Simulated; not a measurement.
hypothetical Ga (space group Fmmm)

```xyz
2
Lattice="0.0000 2.5302 5.1295 1.3713 0.0000 5.1295 1.3713 2.5302 0.0000" Properties=species:S:1:pos:R:3 pbc="T T T"
Ga     1.3713     2.5302     8.9351
Ga     1.3713     2.5302     1.3240
```

This relaxed cell (volume V₀) is scaled evenly in all directions, its shape held. The atoms relax within the cell's symmetry.

Calculation: r2SCAN+rVV10 (plane waves to 500 eV, PAW, scalar-relativistic). k mesh 20×20×20 (Γ-centred), Fermi-Dirac smearing 0.05 eV. Stress and pressure are positive under compression. Ga was placed on the black-P prototype; in this space group it isn't among the measured cells at hand, so it is a hypothetical phase, unless it forms under other conditions. Ga was relaxed with its symmetry unable to fall. The relaxation of Ga began in Cmce and ended in this group.

At one point of the scan the stress tensor (GPa) is:

```
    0.8      0.0      0.0
    0.0      0.8      0.0
    0.0      0.0      0.8
```

Q: Which point is it?
A) V/V₀ = 0.988
B) V/V₀ = 0.976
C) V/V₀ = 0.952
D) V/V₀ = 0.964

A: A, V/V₀ = 0.988

(Under strain, the slope of the energy per volume gives the stress and its curvature an elastic modulus.)
